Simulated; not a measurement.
WO₃ in space group P4/nmm (No. 129; W on 2c, O on 2c, O on 4d) is relaxed with PBEsol (plane waves, PAW). What lattice parameters of the conventional cell result?

a = 5.315 Å, c = 3.933 Å.

Give the free coordinates with the occupied sites.

In one choice of origin and axes:

```csv
atom,site,symmetry,x,y,z
W,2c,4mm,0.0000,0.5000,0.0644
O,2c,4mm,0.5000,0.0000,0.4894
O,4d,..2/m,0.2500,0.2500,0.0000
```

Is it a metal or does it have a gap at this level?

A gap of 0.57 eV.

The first step of the workflow began from a Materials Project structure, measured or hypothetical; the Crystallography Open Database files this formula in space group No. 129, but the cells were not matched. Whether it is the stable phase at ambient conditions was not checked. The cell was relaxed with PBEsol under the symmetry of its start; its stability against distortions is not shown here. No spin polarisation was allowed. No Hubbard U is applied. Scalar-relativistic: spin–orbit coupling is off unless named, which matters more the heavier the elements.

Potentials: the later of the program's two PAW sets.
